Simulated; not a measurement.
Input file for the unnamed code:

Unnamed-code input:
```yaml
crystal:
  lattice:
    - [0.0, 4.0982409921, 4.0982409921]
    - [4.0982409921, 0.0, 4.0982409921]
    - [4.0982409921, 4.0982409921, 0.0]
  atoms:
    - { symbol: K, position: [0.25, 0.25, 0.25] }
    - { symbol: K, position: [0.75, 0.75, 0.75] }
    - { symbol: Hf, position: [0.0, 0.0, 0.0] }
    - { symbol: F, position: [0.7591673245, 0.2408326755, 0.7591673245] }
    - { symbol: F, position: [0.2408326755, 0.7591673245, 0.2408326755] }
    - { symbol: F, position: [0.7591673245, 0.2408326755, 0.2408326755] }
    - { symbol: F, position: [0.2408326755, 0.7591673245, 0.7591673245] }
    - { symbol: F, position: [0.7591673245, 0.7591673245, 0.2408326755] }
    - { symbol: F, position: [0.2408326755, 0.2408326755, 0.7591673245] }
kpoints:
  mp_grid: { grid: [6, 6, 6] }
  band_path:
    path:
      - [[0.0, 0.0, 0.0], [0.5, 0.0, 0.5], [0.625, 0.25, 0.625]]  # Γ-X-U
      - [[0.375, 0.375, 0.75], [0.0, 0.0, 0.0], [0.5, 0.5, 0.5], [0.5, 0.25, 0.75], [0.5, 0.0, 0.5]]  # K-Γ-L-W-X
      - [VBM, CBM]
    npoints: 18
basis: { xc_grid: 2 }
hamiltonian:
  xc: lda
  pseudopotentials: { kind: paw }
scf:
  n_extra_bands: 18
  convergence: { dr2_threshold: 0.0000000001 }
  occupations: { method: fixed }
checkpoint: { write: static.run }
output:
  forces: true
  stress: true
  eigenvalues: true
  cutoff_correction: 700 eV
  dos:
    e_range: [-15.0, 12.0]
    de: 0.05
    nscf_kmesh: { grid: [9, 9, 9] }
    projected: { site_lists: { cell: [F, Hf, K] } }
```

Output (shortened):

```
Pseudopotentials: kind: paw
Pseudopotential: K, paw, valence charge 9
Pseudopotential: Hf, paw, valence charge 26
Pseudopotential: F, paw, valence charge 7
Functional definition: SPW92
Crystal: 9 atoms, lattice volume = 137.665 Å³
Basis set: ecut = 420 eV, 2733 PW (Γ), exchange–correlation on 80×80×80 points (8 copies of the dense FFT grid, shifted against one another)
Bands: 61, of which v1, the nominal top of the filled ones, is band 43 counted from 1 (42 counted from 0)
Symmetry: 48 space group operations
Space group: Fm-3m (ITA 225), of the structure as read, at distance tolerance 5.2e-5 Å
k-points: 16 of 216
PAW frozen core: K, regenerated for the run's functional, and the local potential with it
PAW frozen core: Hf, regenerated for the run's functional, and the local potential with it
PAW frozen core: F, regenerated for the run's functional, and the local potential with it
Initial wavefunctions: pseudopotential atomic-orbital guess
Eigensolver: davidson
Functional: x = slater, c = lda
SCF iter   1: F=—  HF=-23245.506051 eV  |F-HF|=—  |Δ(HF+E_count)|=         —  Δρ=2.02e-2  dr2=4.43e-1  ethr=1.77e-3  ⟨swp⟩=4.8  Hψ=3176  notcnv=0  defer=239
all-band conjugate gradients solve this SCF's bands
preconditioner: auto → Resta (q_TF=auto, 2.523 Å⁻¹)
SCF iter   2: F=—  HF=-23245.394042 eV  |F-HF|=—  |Δ(HF+E_count)|=   1.12e-1  Δρ=6.61e-3  dr2=2.14e-2  ethr=5.15e-4  ⟨swp⟩=2.1  Hψ=1721  notcnv=0  defer=236
SCF iter   3: F=—  HF=-23245.387571 eV  |F-HF|=—  |Δ(HF+E_count)|=   6.47e-3  Δρ=2.31e-3  dr2=3.98e-3  ethr=2.48e-5  ⟨swp⟩=2.0  Hψ=1397  notcnv=0  defer=242
SCF iter   4: F=—  HF=-23245.386802 eV  |F-HF|=—  |Δ(HF+E_count)|=   7.69e-4  Δρ=6.04e-4  dr2=3.97e-4  ethr=4.62e-6  ⟨swp⟩=2.0  Hψ=1286  notcnv=0  defer=240
SCF iter   5: F=—  HF=-23245.386470 eV  |F-HF|=—  |Δ(HF+E_count)|=   3.32e-4  Δρ=1.59e-4  dr2=2.94e-5  ethr=4.62e-7  ⟨swp⟩=2.0  Hψ=1420  notcnv=0  defer=208
SCF iter   6: F=—  HF=-23245.386473 eV  |F-HF|=—  |Δ(HF+E_count)|=   3.65e-6  Δρ=3.58e-5  dr2=2.36e-6  ethr=3.42e-8  ⟨swp⟩=3.0  Hψ=1564  notcnv=0  defer=203
SCF iter   7: F=—  HF=-23245.386476 eV  |F-HF|=—  |Δ(HF+E_count)|=   2.95e-6  Δρ=6.56e-6  dr2=1.40e-7  ethr=2.75e-9  ⟨swp⟩=2.1  Hψ=1355  notcnv=0  defer=200
SCF iter   8: F=—  HF=-23245.386476 eV  |F-HF|=—  |Δ(HF+E_count)|=  5.28e-10  Δρ=2.15e-6  dr2=7.72e-9  ethr=1.62e-10  ⟨swp⟩=2.0  Hψ=1454  notcnv=0  defer=200
SCF iter  10: F=-23245.386476 eV  HF=-23245.386476 eV  |F-HF|=7.28e-12  |Δ(HF+E_count)|=  1.24e-10  Δρ=1.09e-7  dr2=1.81e-11  ethr=1.00e-12  ⟨swp⟩=11.8  Hψ=5797  notcnv=0
SCF 1 converged in 10 iterations: F = -23245.386476 eV  dr2 = 1.81e-11
NSCF: frozen V_eff on 16 k-points
NSCF: frozen V_eff on 16 k-points
NSCF: frozen V_eff on 16 k-points
NSCF: frozen V_eff on 16 k-points
NSCF: frozen V_eff on 2 k-points
NSCF: frozen V_eff on 2 k-points
NSCF: frozen V_eff on 2 k-points
NSCF: frozen V_eff on 2 k-points
NSCF: frozen V_eff on 129 k-points
NSCF: frozen V_eff on 35 k-points
SCF converged after 10 iterations
Free energy (F): -23245.386476 eV
Harris-Foulkes:  -23245.386476 eV  (|F-HF|=7.28e-12)
Internal energy: -23245.386476 eV  (E = F + TS)
E sigma→0 (E₀):  -23245.386476 eV
Estimated correction to a cutoff of 700 eV: -0.052689 eV
Fermi energy:    2.268300 eV
--- Per-component energies (eV) ---
  E_band       = -668.645424
  E_kinetic    = 2160.550323
  E_local      = -12882.458441  (includes V_loc(G=0)·N_el)
  E_nonlocal   = -745.444143
  E_hartree    = 5523.327964
  E_xc         = -1031.392523
  E_vxc        = -1199.311016  (∫ρ·V_xc dr)
  E_paw        = -9296.597242  (= ΣΔE_a)
  E_vpaw       = 951.350035  (= ΣTr[D̂ρ^β])
  E_aug_tail   = 0.012080  (compensation charges beyond the density's cutoff)
  E_ewald      = -6977.036246
  E_core_change = 3.651753  (= ΣΔE_core)
  E_smearing   =  0.000000  (= −TS)
  E_closure    = 0.000000  (closes the sum)
  Σ components = -23245.386476   (vs F -23245.386476, Δ=0.00e0)
  [band-id]    e_kinetic+e_local+e_nonlocal+2·e_hartree+e_vxc+e_vpaw+e_augmentation_tail = -668.645234   (vs E_band -668.645424, Δ=1.90e-4)
--- Forces (eV/Å), atoms counted from 1 ---
  atom   1  K      0.00000000     0.00000000     0.00000000
  atom   2  K      0.00000000     0.00000000     0.00000000
  atom   3  Hf     0.00000000     0.00000000     0.00000000
  atom   4  F      0.00000000     0.00054890     0.00000000
  atom   5  F      0.00000000    -0.00054890     0.00000000
  atom   6  F     -0.00054890     0.00000000     0.00000000
  atom   7  F      0.00054890     0.00000000     0.00000000
  atom   8  F      0.00000000     0.00000000     0.00054890
  atom   9  F      0.00000000     0.00000000    -0.00054890
  max |Σ_I F_I| component: 3.29e-18 eV/Å
--- Stress (GPa, compression-positive) ---
       -0.000420       0.000000       0.000000
        0.000000      -0.000420       0.000000
        0.000000       0.000000      -0.000420
  P = ⅓ Tr σ = -0.0004 GPa (-0.004 kbar)
  The stress holds the Pulay correction. Without it, at fixed plane waves, as pw.x and ABINIT print it: P = -0.7350 GPa
  The stress includes an estimate of the error left by incomplete SCF convergence (largest component 0.0000 GPa).
--- Band table (eV; the first three rows and the last of 16) ---
  k-point 0: bands = ["-55.8389", "-25.0482", "-25.0482", "-25.0482", "-22.8964", "-22.8526", "-17.2225", "-16.9294", "-16.9294", "-16.2281", "-16.2281", "-16.2281", "-6.7437", "-6.7437", "-6.7437", "-6.5749", "-6.5749", "-6.5749", "-5.6390", "-5.6390", "-5.6390", "-5.6373", "-5.6373", "-5.6373", "-5.6340", "-0.2917", "0.1958", "0.1958", "0.1958", "0.3178", "0.3178", "1.0781", "1.0781", "1.0781", "1.6981", "1.6981", "1.6981", "2.2292", "2.2292", "2.2292", "2.2683", "2.2683", "2.2683", "9.5597", "10.1373", "10.1373", "10.1373", "12.1468", "12.1468", "13.0636", "13.0636", "13.0636", "15.2769", "15.2919", "15.2919", "15.2919", "15.6614", "15.6614", "16.0782", "16.0782", "16.9754"]
  k-point 1: bands = ["-55.8389", "-25.0494", "-25.0481", "-25.0481", "-22.8915", "-22.8546", "-17.2070", "-16.9413", "-16.9413", "-16.2556", "-16.2155", "-16.2155", "-6.7253", "-6.7253", "-6.7042", "-6.5788", "-6.5788", "-6.5591", "-5.6390", "-5.6390", "-5.6389", "-5.6389", "-5.6364", "-5.6364", "-5.6336", "-0.2056", "0.1607", "0.2065", "0.2065", "0.2535", "0.2535", "1.0046", "1.1769", "1.1769", "1.6283", "1.6283", "1.7288", "2.0498", "2.1752", "2.1752", "2.2345", "2.2614", "2.2614", "9.8882", "10.1765", "10.1765", "10.1780", "12.3340", "12.3340", "13.1027", "13.2232", "13.2232", "14.8690", "15.2374", "15.2374", "15.4772", "15.6081", "15.6081", "15.6361", "15.6361", "16.9674"]
  k-point 2: bands = ["-55.8389", "-25.0520", "-25.0480", "-25.0480", "-22.8803", "-22.8600", "-17.1730", "-16.9639", "-16.9639", "-16.3138", "-16.1915", "-16.1915", "-6.6802", "-6.6802", "-6.6170", "-6.5949", "-6.5949", "-6.5338", "-5.6423", "-5.6392", "-5.6392", "-5.6388", "-5.6343", "-5.6343", "-5.6322", "-0.1111", "0.0943", "0.0943", "0.2272", "0.3081", "0.3081", "0.8579", "1.2965", "1.2965", "1.5270", "1.5270", "1.6443", "1.8072", "2.0665", "2.0665", "2.1494", "2.2398", "2.2398", "10.2498", "10.2498", "10.2581", "10.7311", "12.7995", "12.8313", "12.8313", "13.5517", "13.5517", "14.7820", "14.7966", "14.7966", "15.1515", "15.1823", "15.1823", "15.6385", "15.6385", "17.0443"]
  k-point 15: bands = ["-55.8389", "-25.0518", "-25.0499", "-25.0489", "-22.8687", "-22.8649", "-17.1440", "-17.0313", "-16.9444", "-16.2370", "-16.2346", "-16.2312", "-6.6433", "-6.6313", "-6.6021", "-6.5725", "-6.5335", "-6.5127", "-5.6417", "-5.6393", "-5.6391", "-5.6383", "-5.6351", "-5.6331", "-5.6313", "-0.2906", "-0.0634", "0.1455", "0.2457", "0.3956", "0.4769", "1.1646", "1.1841", "1.2493", "1.4457", "1.4593", "1.5528", "1.7608", "1.8279", "2.0028", "2.0256", "2.0429", "2.1832", "10.3111", "10.3811", "10.4172", "12.2994", "12.5652", "12.9597", "13.0956", "13.3915", "14.0447", "14.5498", "14.7029", "14.8094", "15.0330", "15.2567", "15.4319", "15.7594", "15.8748", "16.3017"]
  band table: 61 of 61 bands, residual norms ≤ 1.0e-3 eV
```

Cost: around 60 core-seconds (rough) on shared cores.

The first step of the workflow began from a Materials Project structure, measured or hypothetical; the Crystallography Open Database copy checked does not list it. Its standing as an ambient phase is unchecked. The cell was relaxed with LDA under the symmetry of its start. At this level the phase is dynamically unstable (imaginary phonons). No spin polarisation was allowed. Scalar-relativistic: spin–orbit coupling is off unless named, which matters more the heavier the elements.

Potentials: the later of the program's two PAW sets.

The unnamed code is a plane-wave DFT program.
